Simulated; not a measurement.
AlP (zinc blende, space group No. 216) at seven volumes, HSE06 (plane waves, PAW), scaled uniformly. One row is withheld.

| V (Å³/atom) | P (GPa) |
|---|---|
| 18.669 | 10.35 |
| 19.285 | 6.37 |
| 19.900 | ? |
| 20.516 | 0.00 |
| 21.131 | -2.53 |
| 21.746 | -4.70 |
| 22.362 | -6.57 |

Question: Fit the shown pressures and predict the withheld one.

Answer: P = (3/2)B₀(x^(7/2) − x^(5/2))[1 + (3/4)(B′ − 4)(x − 1)] with x = (V₀/V)^(2/3). Least squares on the six rows gives V₀ = 20.516 Å³/atom, B₀ = 90.7 GPa, B′ = 4.03. At V = 19.900, x = 1.0205 and P = 2.94 GPa. The run itself gave 2.94 GPa.

Space group F-43m (zinc blende). Symmetry was held in the HSE06 relaxation.

Potentials: the earlier of the program's two PAW sets. The files were generated under PBE; for other functionals the program regenerates the frozen cores, and for LDA and PBEsol the local potential too.
